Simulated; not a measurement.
Mo$_{2}$H$_{2}$NO$_{2}$:
```xyz
7
Lattice="3.0212 0.0000 0.0000 -1.5106 2.6164 0.0000 0.0000 0.0000 41.0000" Properties=species:S:1:pos:R:3 pbc="T T F"
H      0.0000     0.0000    16.8930
O      0.0000     0.0000    17.8712
Mo     1.5106     0.8721    19.3282
N      0.0000     0.0000    20.5000
Mo     0.0000     1.7443    21.6718
O      0.0000     0.0000    23.1288
H      0.0000     0.0000    24.1070
```
The layer is periodic in x and y and isolated along z.

Relaxed with PBE.

Problem. All from PBE in a plane-wave PAW code, unless another level is named. Give the electronic character.

Solution. metallic.

Problem. And the gap with spin–orbit coupling?

Solution. none.

Problem. Predict the work function.

Solution. 1.91 eV.

Space group P-3m1 (M2XT2 MXene (hcp sites)-type). The layer was typed in or built on a layer type; whether it exists free-standing was not checked. Symmetry was held in the PBE relaxation; whether a distortion lowers the energy is not shown. The workflow began spin-polarised and lost its moments. No Hubbard U is applied. Spin–orbit coupling is left out wherever it is not named.

Potentials: the later of the program's two PAW sets.
